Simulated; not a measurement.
**Zone-centre modes in K$_{2}$RbTlBr$_{6}$**

All numbers below come from DFT PBE, scalar-relativistic, plane waves, PAW. The runs took a 420 eV cutoff, a Γ-centred 4×4×4 mesh and Gaussian smearing (0.05 eV). Spin–orbit coupling is left out, which can shift energies with elements as heavy as these. No spin polarisation.

Zero of the scan (relaxed at this level; it needn't be the usual structure):

```
K Rb Tl Br
1.0
     0.00000    6.00293    6.00293
     6.00293    0.00000    6.00293
     6.00293    6.00293    0.00000
K Rb Tl Br
2 1 1 6
Direct
  0.75000 0.75000 0.75000
  0.25000 0.25000 0.25000
  0.50000 0.50000 0.50000
  0.00000 0.00000 0.00000
  0.76896 0.23104 0.23104
  0.23104 0.23104 0.76896
  0.23104 0.76896 0.76896
  0.23104 0.76896 0.23104
  0.76896 0.23104 0.76896
  0.76896 0.76896 0.23104
```

Harmonic modes by finite displacements of 0.02 Å, without the LO–TO term.

Task: At this geometry, is the structure stable against these modes?

Result: No: 9 modes are unstable, the strongest at 51i cm⁻¹.

Task: List the wavenumbers in cm⁻¹.

Result: 51i, 51i, 51i, 47i, 47i, 47i, 41i, 41i, 41i, 0, 0, 0, 18, 18, 18, 56, 56, 56, 66, 66, 66, 99, 99, 99, 115, 115, 155, 155, 155, 159.

Cost: 1 run of about 4.6 core-minutes, on Intel Xeon Processor @ 2.50GHz (Skylake/Cascade Lake) (shared hosts).